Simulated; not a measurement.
HfAs4Si2:
```
CELL_PARAMETERS angstrom
      3.74729     0.00000     0.00000
     -1.87364     3.24525     0.00000
      0.00000     0.00000    46.00000
ATOMIC_POSITIONS crystal
  As 0.33333 0.66667 0.39392
  Si 0.66667 0.33333 0.41631
  As 0.66667 0.33333 0.46639
  Hf 0.00000 0.00000 0.50000
  As 0.33333 0.66667 0.53361
  Si 0.33333 0.66667 0.58369
  As 0.66667 0.33333 0.60608
```
Free-standing layer in the xy plane with vacuum along z and no interaction between images.

Relaxed with r²SCAN+D4. Special points in fractions of this cell's reciprocal vectors: Γ (0.000, 0.000, 0.000); M (0.500, 0.000, 0.000); K (0.333, 0.333, 0.000).

Task: List the band energies nearest the Fermi level at these points for r²SCAN+D4 with spin–orbit coupling (plane waves, PAW).

Result: In eV from the Fermi level; about four levels below and three above (degenerate sets whole), none deeper than 8.9 eV; points with the same levels are listed once. The layer is a metal in this calculation: bands cross the Fermi level away from these points, so the table shows no band gap.

```tsv
k	below	above
Γ	-1.68 -1.68 -1.63 -1.63	0.48 0.48 0.51 0.51
M	-0.73 -0.73 -0.29 -0.29	0.97 0.97 1.17 1.17
K	-2.08 -2.08 -2.08 -2.08	1.51 1.51 1.71 1.71
```

Space group P-3m1 (MA2Z4 (octahedral core, outer Z over the far inner Z)-type). The layer was typed in or built on a layer type; whether it exists free-standing was not checked. The cell was relaxed with r²SCAN+D4 under the symmetry of its start; whether a distortion lowers the energy is not shown. No spin polarisation was allowed.

Potentials: the later of the program's two PAW sets.
